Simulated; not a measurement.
**Relaxation: CuS**

Launch command:

```bash
dft run input.yaml --threads 2 --pin off --max-ram 2560MiB --backend cpu --events-out ev --progress --plain --runs-dir out
```

The input file (plane waves):

```yaml
crystal:
  lattice:
    - [1.87045048, 3.2397128, 0.0]
    - [-1.87045048, 3.2397128, 0.0]
    - [0.0, 0.0, 6.10605971]
  atoms:
    - { symbol: Cu, position: [0.33333, 0.33334, 0.0] }
    - { symbol: Cu, position: [0.66666, 0.66667, 0.5] }
    - { symbol: S, position: [0.33333, 0.33334, 0.385] }
    - { symbol: S, position: [0.66666, 0.66667, 0.885] }
  symmetry: { tolerance: 0.0003 }
kpoints:
  mp_grid: { grid: [12, 12, 4], shift: [0, 0, 0] }
magnetization:
  spin_polarized: false
scf:
  occupations: { method: gaussian, width: 0.0124 }
  lower_state_search: "off"
hamiltonian:
  pseudopotentials: { kind: paw }
  xc: pbesol
basis:
  ecutwfc: 420
  fft_grid_basis: typed
relax:
  max_steps: 40
  cell: { p_target: 0.0 }
  f_tol: 0.03
output:
  forces: true
  stress: true
  eigenvalues: true
  bader: true
  populations: true
  elf: true
  write_potential: true
  volumetric_format: npy
  dos:
    e_range: [-12, 8]
    de: 0.05
    projected: { site_lists: { Cu: [Cu], S: [S] } }
checkpoint:
  read: saved_state
```

Origin of the cell: a known structure type with other elements, at an estimated volume, so it need not be a known compound.

The saved state is a converged single point of the same cell.

Steps («new basis» is an SCF on plane waves selected anew at the same cell):

| step | ΔF (meV/atom) | max force component (eV/Å) | P (GPa) | volume (Å³) | SCF iterations | step was |
| --- | --- | --- | --- | --- | --- | --- |
| 1 | 0.0 | 0.327 | -6.90 | 74.00 | 7 | accepted |
| 2 | -33.6 | 0.271 | -3.75 | 70.65 | 8 | accepted |
| 3 | -49.8 | 0.096 | 1.06 | 66.75 | 7 | accepted |
| 4 | -51.2 | 0.029 | 0.34 | 67.03 | 8 | accepted |
| 5 | -51.3 | 0.005 | -0.06 | 67.35 | 6 | accepted |
| 6 | -51.3 | 0.009 | -0.10 | 67.41 | 4 | accepted |
| 7 | -51.4 | 0.000 | 0.00 | 67.32 | 7 | accepted |
| 8 | -50.9 | 0.001 | 0.01 | 67.32 | 8 | new basis |

Step 1, with forces in eV/Å:

```xyz
4
Lattice="1.870 3.240 0.000 -1.870 3.240 0.000 0.000 0.000 6.106" Properties=species:S:1:pos:R:3:forces:R:3 pbc="T T T" step=1
Cu    0.000    2.160    0.000    0.000    0.000    0.327
Cu    0.000    4.320    3.053    0.000    0.000    0.327
S     0.000    2.160    2.351    0.000    0.000   -0.327
S     0.000    4.320    5.404    0.000    0.000   -0.327
```

Step 2, with forces in eV/Å:

```xyz
4
Lattice="1.834 3.176 0.000 -1.834 3.176 0.000 0.000 0.000 6.066" Properties=species:S:1:pos:R:3:forces:R:3 pbc="T T T" step=2
Cu    0.000    2.117    0.018    0.000    0.000    0.271
Cu    0.000    4.234    3.051    0.000    0.000    0.271
S     0.000    2.117    2.317    0.000    0.000   -0.271
S     0.000    4.234    5.350    0.000    0.000   -0.271
```

Step 3, with forces in eV/Å:

```xyz
4
Lattice="1.789 3.098 0.000 -1.789 3.098 0.000 0.000 0.000 6.022" Properties=species:S:1:pos:R:3:forces:R:3 pbc="T T T" step=3
Cu    0.000    2.066    0.053    0.000    0.000    0.096
Cu    0.000    4.131    3.064    0.000    0.000    0.096
S     0.000    2.066    2.266    0.000    0.000   -0.096
S     0.000    4.131    5.277    0.000    0.000   -0.096
```

Step 4, with forces in eV/Å:

```xyz
4
Lattice="1.778 3.079 0.000 -1.778 3.079 0.000 0.000 0.000 6.122" Properties=species:S:1:pos:R:3:forces:R:3 pbc="T T T" step=4
Cu    0.000    2.053    0.077    0.000    0.000   -0.029
Cu    0.000    4.106    3.138    0.000    0.000   -0.029
S     0.000    2.053    2.280    0.000    0.000    0.029
S     0.000    4.106    5.341    0.000    0.000    0.029
```

Step 6, with forces in eV/Å:

```xyz
4
Lattice="1.786 3.094 0.000 -1.786 3.094 0.000 0.000 0.000 6.099" Properties=species:S:1:pos:R:3:forces:R:3 pbc="T T T" step=6
Cu    0.000    2.063    0.067    0.000    0.000    0.009
Cu    0.000    4.125    3.117    0.000    0.000    0.009
S     0.000    2.063    2.281    0.000    0.000   -0.009
S     0.000    4.125    5.330    0.000    0.000   -0.009
```

Step 8, with forces in eV/Å:

```xyz
4
Lattice="1.784 3.090 0.000 -1.784 3.090 0.000 0.000 0.000 6.105" Properties=species:S:1:pos:R:3:forces:R:3 pbc="T T T" step=8
Cu    0.000    2.060    0.070    0.000    0.000    0.001
Cu    0.000    4.120    3.122    0.000    0.000    0.001
S     0.000    2.060    2.281    0.000    0.000   -0.001
S     0.000    4.120    5.333    0.000    0.000   -0.001
```

```
Free energy lowered by                                                                 : 50.9 meV/atom
Volume change                                                                          : -9.03 %
Final pressure                                                                         : 0.01 GPa
Relaxation steps listed                                                                : 8
Formation energy (elements under the same functional, gases as molecules, uncorrected) : -0.203 eV/atom
Gap on the mesh                                                                        : none (metal)
```

Caveats: no moments, though an odd count or open d shells may carry them; the relaxation held the start's symmetry, so the end may be a saddle point.

Time: 2.2 min on 2 threads of Arm Neoverse N1, on a shared host, peak memory 0.41 GiB, from a saved density.
